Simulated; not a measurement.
SrAg5:
```xyz
6
Lattice="5.7541 0.0000 0.0000 -2.8771 4.9832 0.0000 0.0000 0.0000 4.6695" Properties=species:S:1:pos:R:3 pbc="T T T"
Ag     2.8771     0.0000     2.3348
Ag     1.4385     2.4916     2.3348
Ag    -1.4385     2.4916     2.3348
Sr     0.0000     0.0000     0.0000
Ag     0.0000     3.3221     0.0000
Ag     2.8771     1.6611     0.0000
```

Relaxed with PBE. Special points in fractions of this cell's reciprocal vectors: Γ (0.000, 0.000, 0.000); M (0.500, 0.000, 0.000); K (0.333, 0.333, 0.000); A (0.000, 0.000, 0.500); L (0.500, 0.000, 0.500); H (0.333, 0.333, 0.500).

List the band energies nearest the Fermi level at these points for PBE in a plane-wave PAW code.

In eV from the Fermi level; about four levels below and three above (degenerate sets whole), none deeper than 8.9 eV; points with the same levels are listed once.

```tsv
k	below	above
Γ	-3.00 -3.00 -2.95 -0.38	0.42 0.42 0.68
M	-3.66 -3.00 -0.40 -0.18	1.55 2.36 2.83
K	-3.37 -3.37 -3.00 -2.37	1.76 2.28 2.28
A	-3.43 -3.01 -3.01 -2.95	0.30 0.30 0.34
L	-3.01 -2.09 -2.00 -1.49	1.14 1.15 1.22
H	-1.51 -1.51 -0.11 -0.03	3.53 3.53 3.54 3.54
```

Space group P6/mmm. The workflow started from an entry of the Crystallography Open Database (COD). Its standing as an ambient phase is unchecked. Symmetry was held in the PBE relaxation; its stability against distortions is not shown here. No spin polarisation was allowed. Scalar-relativistic: spin–orbit coupling is off unless named, which matters more the heavier the elements.

Potentials: the later of the program's two PAW sets.
